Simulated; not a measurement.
GePt under uniaxial strain: field gradients at the nuclei

Cell: a structure deposited in the COD whose atoms were relaxed with PBE, the cell held.

```
Ge Pt
1.0
     5.73200    0.00000    0.00000
     0.00000    3.70100    0.00000
     0.00000    0.00000    6.08800
Ge Pt
4 4
Direct
  0.81677 0.75000 0.58789
  0.18323 0.25000 0.41211
  0.68323 0.25000 0.08789
  0.31677 0.75000 0.91211
  0.99807 0.75000 0.19023
  0.00193 0.25000 0.80977
  0.50193 0.25000 0.69023
  0.49807 0.75000 0.30977
```

Sites (sets of like atoms) are named by element and the number of their first atom in this list.

All values are calculated (DFT, PBE, plane waves and PAW, scalar-relativistic, 420 eV cutoff, Γ-centred 8×13×8 k-points, Fermi–Dirac smearing 0.05 eV), not measured.

The cell is stretched along z (the third Cartesian axis of the run's cell), x and y held, and the ions relax again each time.

```
strain along z (%)  Ge: V along z (10²¹ V/m²)  Pt: V along z (10²¹ V/m²)
                -3                      -0.02                      -5.03
                -2                      -0.07                      -4.39
                -1                      -0.01                      -3.60
                 0                       0.04                      -2.83
                +1                          ?                          ?
                +2                       0.22                      -1.22
                +3                       0.31                      -0.45
```

Problem. Estimate the row at +1 % from the others.

Solution. Ge: 0.13; Pt: -2.00. Worked for Ge: a straight line through the other 6 rows has a slope of 0.062 × 10²¹ V/m² per per cent of strain and gives 0.15 at +1 %, against 0.13 from the run; over all rows the step per per cent runs from -0.054 at the compressed end to 0.091 at the stretched end, so the response isn't a straight line. Worked for Pt: a straight line through the other 6 rows has a slope of 0.773 × 10²¹ V/m² per per cent of strain and gives -2.02 at +1 %, against -2.00 from the run, so the response is nearly linear here.

At this cell the PBE pressure is 7 GPa, so with PBE the cell would grow if it were relaxed. With no gap above 0.1 eV, as in a metal, the gradients can converge slowly in k. Spin–orbit coupling is left out, which by the program's warning shifts gradients at and beside heavy atoms such as Pt by some per cent, and by up to a factor of two.

Time and hardware: 7 timed runs behind this (inputs of 8 atoms) took 2.3 to 2.9 min of wall time each (median 2.5 min), on one thread of Intel Xeon 6975P-C (Granite Rapids). Launch command: `dft run input.yaml --threads 1 --pin off --max-ram 3072MiB --backend cpu --events-out ev --progress --plain --runs-dir out`. The hosts were shared, and the program was a development build.
